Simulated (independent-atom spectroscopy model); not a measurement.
Simulated: angle-resolved photoelectron peak ratio of a uniform film on a substrate, with effective attenuation lengths from TPP-2M inelastic mean free paths (nominal band gaps) corrected for elastic scattering by the single-scattering albedo, Dirac-Hartree-Slater cross sections, magic-angle geometry in the dipole approximation. Angles are from the surface normal. Film TaN (13.99 g/cm³) on SiO₂ (2.2 g/cm³), photon energy 1486.7 eV, peaks Ta 4d5/2 (film) and O 1s (substrate).

Attenuation lengths: 1.39 nm for the film peak in the film, 1.11 nm for the substrate peak in the film and 2.59 nm in the substrate.

**Question.** The model is R = R∞·[1 − exp(−d/(L_f cos θ))]/exp(−d/(L_s cos θ)), with L_f and L_s the lengths of the film and substrate peaks in the film, and R∞ = 1.659 the ratio of the two bulk signals. How thick is the film?

```tsv
emission angle (°)	film/substrate ratio
0	46.9
10	49.6
20	59.0
30	81.4
40	138
45	201
```

**Answer.** d = 3.8 nm. At normal emission 1 − exp(−d/L_f) = 0.936 and exp(−d/L_s) = 0.0331, which gives R ≈ 46.9.
